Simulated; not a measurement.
A generated cell, not matched to a known phase here, of KZnI₃: Pnma (No. 62), oP20, AFLOW prototype AB3C_oP20_62_c_cd_a (as in CaTiO3); a = 7.9796 Å, b = 11.3073 Å, c = 8.2035 Å, α = 90.00°, β = 90.00°, γ = 90.00°; K 4c (0.054, 0.750, 0.487); Zn 4a (0.000, 0.000, 0.000); I 4c (0.027, 0.250, 0.091); I 8d (0.234, 0.046, 0.683). Level of theory: r2SCAN (plane waves to 500 eV, PAW, scalar-relativistic). Element references, the lowest calculated here: K (body-centred cubic, the ambient form, left slightly distorted by the relaxation), Zn (P6₃/mmc), I (Cmce).

Q: Give the formation energy of this Pnma form of KZnI3 from the elements at the level r2SCAN.

A: -0.98 eV/atom.

A lower structure of this composition may exist, and whether it forms at all is not checked here.

Static energies, no anion corrections, no zero-point energy. Values are rounded to 0.01 eV/atom. Not shown to be the ambient phase of their composition (a lower form may be missing, and a cell relaxed within its start's symmetry can be a saddle point): KZnI3 (Pnma). Spin-orbit coupling is missing from these energies, which matters for elements this heavy. The compounds carry no spin polarisation.
